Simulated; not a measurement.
## Is this Hf2NbO2 stable against decomposition?

Level of theory: DFT PBE, scalar-relativistic, plane waves, PAW. All cells share a 420 eV cutoff and Γ-centred k meshes spaced about 0.3 Å⁻¹ or finer (0.25 for metals, 2π included). No spin polarisation.

Energies over the elements count from the elements' standard structures at the same level (O₂ as a molecule), with no fitted energy shifts.

These are static total energies at zero pressure. Spin–orbit coupling, which can matter for Hf, is left out. In Hf2NbO2 I4/mmm an odd number of electrons in the primitive cell allows no gap without spin; a larger cell or a magnetic state could open one. A magnetic state wasn't ruled out in cells without spin, among them Hf2NbO2 I4/mmm.

The competitors are the elements and 10 reference phases of this chemical system (from databases or known types, among them HfNb, HfO2, Nb12O29, Nb2O3, Nb2O5, Nb2O7, Nb4O5, NbO), relaxed at the same level; other known phases may be missing.

The candidate was reached from: Sr2RuN2 type (I4/mmm).

```
CELL_PARAMETERS angstrom
-1.60373 1.60373 6.60043
1.60373 -1.60373 6.60043
1.60373 1.60373 -6.60043
ATOMIC_POSITIONS crystal
Hf 0.14316 0.14316 0.00000
Hf 0.85684 0.85684 0.00000
Nb 0.50000 0.50000 0.00000
O 0.68068 0.68068 0.00000
O 0.31932 0.31932 0.00000
```

**Question.** Into what would it decompose?

**Answer.** Its formation energy is -1.786 eV/atom. The lowest competing mixture at this composition is this:

| phase | space group | source | share of atoms | ΔE_f (eV/atom) |
| --- | --- | --- | --- | --- |
| Hf | - | element | 0.2000 | -0.0012 |
| Nb | - | element | 0.2000 | 0.000 |
| HfO2 | P2_1/c (No. 14) | Materials Project | 0.6000 | -3.461 |

The lowest database cell of Hf (-0.0012) lies slightly below the reference, hence the non-zero entry.

The mixture lies at -2.077 eV/atom, and the candidate lies 0.29 eV/atom above it. The margin is far too high for a likely synthesis.
